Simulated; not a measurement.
Input file for the program:

Input:
```yaml
crystal:
  lattice:
    - [3.39411, 0.0, 0.0]
    - [0.0, 3.39411, 0.0]
    - [0.0, 0.0, 3.39411]
  atoms:
    - { symbol: Pt, position: [0.0, 0.0, 0.0] }
    - { symbol: Te, position: [0.5, 0.5, 0.5] }
kpoints:
  mp_grid: { grid: [7, 7, 7] }
hamiltonian:
  xc: r2scan
  pseudopotentials: { paw: { folder: ./paw }, kind: paw }
scf:
  occupations: { method: gaussian, width: 0.05 }
relax:
  f_tol: 0.02
  max_steps: 150
  cell: {}
output: { eigenvalues: true }
```

Output (shortened):

```
Pseudopotential: Pt, paw, valence charge 18
Pseudopotential: Te, paw, valence charge 16
Functional definition: r2SCAN
Crystal: 2 atoms, lattice volume = 39.100 Å³
Basis set: ecut = 500 eV, 1021 PW (Γ), exchange–correlation on 100×100×100 points (64 copies of the dense FFT grid, shifted against one another)
Bands: 21, of which v1, the nominal top of the filled ones, is band 17 counted from 1 (16 counted from 0)
Symmetry: 48 space group operations
Space group: Pm-3m (ITA 221), of the structure as read, at distance tolerance 3.4e-5 Å
k-points: 20 of 343
SCF 1 converged in 8 iterations: F = -19532.605084 eV  dr2 = 3.55e-9
relax step   1: F+E_penalty+E_count = -19532.60508403 eV  Δ(F+E_penalty+E_count) = +0.000e0 eV  max|allowed force component| = 0.0 eV/Å  Δτ_max = 0.0000 Å  P = +4.526 GPa  Ω = 39.100 Å³  (8 SCF iters, dr2 threshold 1.00e-7 eV, accepted)
Crystal: 2 atoms, lattice volume = 43.072 Å³
Basis set: ecut = 500 eV, 1045 PW (Γ), exchange–correlation on 100×100×100 points (64 copies of the dense FFT grid, shifted against one another)
SCF 2 converged in 9 iterations: F = -19532.552642 eV  dr2 = 1.25e-7
relax step   2: F+E_penalty+E_count = -19532.55264170 eV  Δ(F+E_penalty+E_count) = +5.244e-2 eV  max|allowed force component| = 0.0 eV/Å  Δτ_max = 0.0000 Å  P = -7.446 GPa  Ω = 43.072 Å³  energy of the carried Pulay correction = -8.953e-4 eV  (9 SCF iters, …
Crystal: 2 atoms, lattice volume = 40.512 Å³
SCF 3 converged in 10 iterations: F = -19532.621201 eV  dr2 = 1.39e-12
relax step   3: F+E_penalty+E_count = -19532.62120140 eV  Δ(F+E_penalty+E_count) = -1.612e-2 eV  max|allowed force component| = 0.0 eV/Å  Δτ_max = 0.0000 Å  P = -0.606 GPa  Ω = 40.512 Å³  energy of the carried Pulay correction = -3.285e-4 eV  (10 SCF iters, accepted)
Crystal: 2 atoms, lattice volume = 40.332 Å³
SCF 4 converged in 4 iterations: F = -19532.621592 eV  dr2 = 1.09e-7
relax step   4: F+E_penalty+E_count = -19532.62159166 eV  Δ(F+E_penalty+E_count) = -3.903e-4 eV  max|allowed force component| = 0.0 eV/Å  Δτ_max = 0.0000 Å  P = -0.011 GPa  Ω = 40.332 Å³  energy of the carried Pulay correction = -2.873e-4 eV  (4 SCF iters, …
Crystal: 2 atoms, lattice volume = 40.332 Å³
Basis set: ecut = 500 eV, 1021 PW (Γ), exchange–correlation on 108×108×108 points (64 copies of the dense FFT grid, shifted against one another)
SCF 5 converged in 7 iterations: F = -19532.621906 eV  dr2 = 1.36e-11
relax step   5: F+E_penalty+E_count = -19532.62190626 eV  Δ(F+E_penalty+E_count) = -3.146e-4 eV  max|allowed force component| = 0.0 eV/Å  Δτ_max = 0.0000 Å  P = -0.006 GPa  Ω = 40.332 Å³  stress off target by 5.65e-3 GPa  SCF on the basis re-selected at this …
SCF converged after 7 iterations
Free energy (F): -19532.621906 eV
Harris-Foulkes:  -19532.621906 eV  (|F-HF|=1.46e-11)
Internal energy: -19532.619447 eV  (E = F + TS)
E sigma→0 (E₀):  -19532.620677 eV
Entropy (-TS):   -0.002459 eV (-1.229 meV/atom)
Fermi energy:    17.415092 eV
--- Per-component energies (eV) ---
  E_band       = -401.196300
  E_kinetic    = 772.486427
  E_local      = -2900.185023  (includes V_loc(G=0)·N_el)
  E_nonlocal   = 269.718733
  E_hartree    = 1286.700687
  E_xc         = -334.586190
  E_vxc        = -410.480285  (∫ρ·V_xc dr)
  E_paw        = -14202.121615  (= ΣΔE_a)
  E_vpaw       = -732.798315  (= ΣTr[D̂ρ^β])
  E_aug_tail   = 0.000740  (compensation charges beyond the density's cutoff)
  E_vtau       = 26.660255  (kinetic-family band-sum trace: ∫τ·v_τ [+ j·A + Jᵃ·Aᵃ] dr)
  E_ewald      = -4424.686463
  E_core_change = 0.053257  (= ΣΔE_core)
  E_smearing   = -0.002459  (= −TS)
  E_closure    = 0.000000  (closes the sum)
  Σ components = -19532.621906   (vs F -19532.621906, Δ=0.00e0)
--- Forces (eV/Å), atoms counted from 1 ---
  atom   1  Pt     0.00000000     0.00000000     0.00000000
  atom   2  Te     0.00000000     0.00000000     0.00000000
  max |Σ_I F_I| component: 0.0 eV/Å
--- Stress (GPa, compression-positive) ---
       -0.005646       0.000000       0.000000
        0.000000      -0.005646       0.000000
        0.000000       0.000000      -0.005646
  P = ⅓ Tr σ = -0.0056 GPa (-0.056 kbar)
--- Band table (eV; the first three rows and the last of 20) ---
  k-point 0: bands = ["-82.9951", "-36.5885", "-36.5885", "-36.5885", "-21.6418", "-21.6418", "-21.6052", "-21.6052", "-21.6052", "2.2700", "12.9342", "12.9342", "14.7814", "14.7814", "14.7814", "15.9769", "15.9769", "15.9769", "18.3237", "24.8265", "24.8265"]…
  k-point 1: bands = ["-82.9950", "-36.5926", "-36.5882", "-36.5882", "-21.6416", "-21.6362", "-21.6064", "-21.6064", "-21.6050", "2.5164", "12.4661", "12.9944", "14.1453", "14.1453", "14.7934", "14.8281", "16.8790", "16.8790", "19.7480", "24.4889", "25.8128"]…
  k-point 2: bands = ["-82.9948", "-36.6020", "-36.5875", "-36.5875", "-21.6412", "-21.6237", "-21.6092", "-21.6092", "-21.6046", "3.1940", "10.5479", "13.1359", "13.4343", "13.4343", "14.8206", "14.9248", "18.3609", "18.3609", "21.0548", "23.7820", "26.4872"]…
  k-point 19: bands = ["-82.9939", "-36.6058", "-36.6058", "-36.6057", "-21.6188", "-21.6184", "-21.6184", "-21.5987", "-21.5987", "6.3930", "10.5505", "10.5505", "11.1018", "15.3550", "15.3550", "16.1915", "17.8846", "17.8846", "18.9780", "19.9781", "19.9781"]
--- Relaxed structure (4 steps of the walk, 3 accepted, 1 SCFs on fresh bases) ---
  F+E_penalty+E_count = -19532.62190626 eV   max|allowed force component| = 0.0 eV/Å   (the final SCF, on the basis selected at the relaxed cell)
  cell:  # Å, volume = 40.3320 Å³
    - [3.4293886516237646, 0.0, 0.0]
    - [0.0, 3.4293886516237646, 0.0]
    - [0.0, 0.0, 3.4293886516237646]
  atoms:
    - { symbol: Pt, position: [-4.3006440579072314e-48, -1.8815317753344136e-47, -1.0751610144768078e-48] }
    - { symbol: Te, position: [0.5, 0.5, 0.5] }
```

Cost: around 14 core-seconds (rough) on shared cores.

The start of the workflow was typed in or built on a structure type; neither database checked (COD, Materials Project) lists it. COD files the formula under space group No. 166, 194, so this cell is another polymorph or a model. Whether it is the stable phase at ambient conditions was not checked. The r²SCAN relaxation kept the symmetry of its start; whether a distortion lowers the energy is not shown. No spin polarisation was allowed. Its formation energy is positive at this level, so the cell may be metastable or incomplete. Spin–orbit coupling is left out wherever it is not named.

Potentials: the earlier of the program's two PAW sets. The files were generated under PBE; for other functionals the program regenerates the frozen cores, and for LDA and PBEsol the local potential too.

The program is a plane-wave DFT code.
